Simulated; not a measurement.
Question: Each is relaxed and computed with plane-wave PAW PBEsol. Which is the only one with a gap?
A. BAs, P6_422 (B on 3c, As on 3d)
B. GaAs, NiAs type
C. BP, rock salt
D. InAs, rock salt

Answer: A, BAs, P6_422 (B on 3c, As on 3d). BAs: gap 0.31 eV (indirect); BP: metal; GaAs: metal; InAs: metal. Typed or built starts, not in the databases checked: BAs, P6_422 (B on 3c, As on 3d); BP, rock salt; GaAs, NiAs type. Not the usual ambient phase: BAs, P6_422 (B on 3c, As on 3d); BP, rock salt; GaAs, NiAs type; InAs, rock salt. All cells were relaxed under the symmetry of their starts (and spin orders); stability against distortions was not tested throughout. Spin–orbit coupling is left out wherever it is not named.

Potentials: the later of the program's two PAW sets.
